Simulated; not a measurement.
LiTaO3:
```yaml
crystal:
  lattice:
    - [2.56788, 1.48256, 4.59858]
    - [-2.56788, 1.48256, 4.59858]
    - [0.00000, -2.96513, 4.59858]
  atoms:
    - { symbol: Li, position: [0.28265, 0.28265, 0.28265] }
    - { symbol: Li, position: [0.78265, 0.78265, 0.78265] }
    - { symbol: Ta, position: [0.99953, 0.99953, 0.99953] }
    - { symbol: Ta, position: [0.49953, 0.49953, 0.49953] }
    - { symbol: O, position: [0.61584, 0.22504, 0.86513] }
    - { symbol: O, position: [0.22504, 0.86513, 0.61584] }
    - { symbol: O, position: [0.86513, 0.61584, 0.22504] }
    - { symbol: O, position: [0.11584, 0.36513, 0.72504] }
    - { symbol: O, position: [0.72504, 0.11584, 0.36513] }
    - { symbol: O, position: [0.36513, 0.72504, 0.11584] }
```

Tensor components refer to the Cartesian frame of this cell.

Give the high-frequency dielectric tensor and the Born effective charge tensors of the independent atoms from DFPT, the unnamed program at the r²SCAN level (PAW).


ε∞:
```
4.61  0.00  0.00
0.00  4.61  0.00
0.00  0.00  4.66
```
Z* of atom 1 (Li), rows: field, columns: displacement, in e:
```
 1.16  -0.16   0.00
 0.16   1.16   0.00
 0.00   0.00   1.03
```
Z* of atom 3 (Ta), rows: field, columns: displacement, in e:
```
 7.18   1.43   0.00
-1.43   7.18   0.00
 0.00   0.00   7.19
```
Z* of atom 5 (O), rows: field, columns: displacement, in e:
```
-3.18   1.08  -1.51
 1.05  -2.38   0.99
-1.46   1.02  -2.74
```

Static charges for comparison (Bader): Li1 +0.91, Ta3 +3.05, O5 -1.32 e. Born charges measure polarisation by displacement and can exceed these by far.

Space group R3c. The cell was relaxed with r²SCAN under the symmetry of its start. The run is not spin-polarised. Scalar-relativistic: spin–orbit coupling is off unless named, which matters more the heavier the elements.

Potentials: the earlier of the program's two PAW sets.
